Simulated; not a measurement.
The relaxed structure here is a generated cell of AlCu: the first start was made by placing the elements on the sites of a structure type, and the end was not matched to a known phase here, so it may be hypothetical.

One stationary structure of AlCu. These are PBE (plane waves to 420 eV, PAW, scalar-relativistic) values and carry that method's errors.

```cif
data_Al3Cu3
_chemical_formula_sum 'Cu3 Al3'
_space_group_name_H-M_alt 'P 1'
_space_group_IT_number 1
_cell_length_a 9.05018
_cell_length_b 9.05018
_cell_length_c 9.05018
_cell_angle_alpha 24.095
_cell_angle_beta 24.095
_cell_angle_gamma 24.095
loop_
_space_group_symop_operation_xyz
  'x, y, z'
loop_
_atom_site_label
_atom_site_type_symbol
_atom_site_fract_x
_atom_site_fract_y
_atom_site_fract_z
_atom_site_occupancy
Cu1 Cu 0.99437 0.99437 0.99437 1
Cu2 Cu 0.18444 0.18444 0.18444 1
Cu3 Cu 0.80063 0.80063 0.80063 1
Al1 Al 0.08566 0.08566 0.08566 1
Al2 Al 0.28943 0.28943 0.28943 1
Al3 Al 0.89546 0.89546 0.89546 1
```

Find the space group and the Wyckoff positions (tolerance 0.01 Å).

Space group R3m, hexagonal axes (No. 160); a = b = 3.778 Å, c = 26.350 Å, α = β = 90.00°, γ = 120.00°

| atom | site | symmetry | x | y | z |
|---|---|---|---|---|---|
| Cu | 3a | 3m | 0.0000 | 0.0000 | 0.0056 |
| Cu | 3a | 3m | 0.0000 | 0.0000 | 0.8156 |
| Cu | 3a | 3m | 0.0000 | 0.0000 | 0.1994 |
| Al | 3a | 3m | 0.0000 | 0.0000 | 0.9143 |
| Al | 3a | 3m | 0.0000 | 0.0000 | 0.7106 |
| Al | 3a | 3m | 0.0000 | 0.0000 | 0.1045 |

Give the shortest distances between elements (the closest pairs, up to four, under 3.6 Å).

Al–Cu 2.40 Å; Cu–Cu 2.55 Å; Al–Al 2.70 Å.

```yaml
volume_per_atom: 18.10 Å³
band_gap: no gap (metallic)
Density of states at the Fermi level: about 0.49 states/eV/atom (0.05 eV Fermi–Dirac broadening, 14×14×14 k-mesh)
```

No spin polarisation in the result.

The run could not lose the symmetry of its start, so the end can be a saddle point.
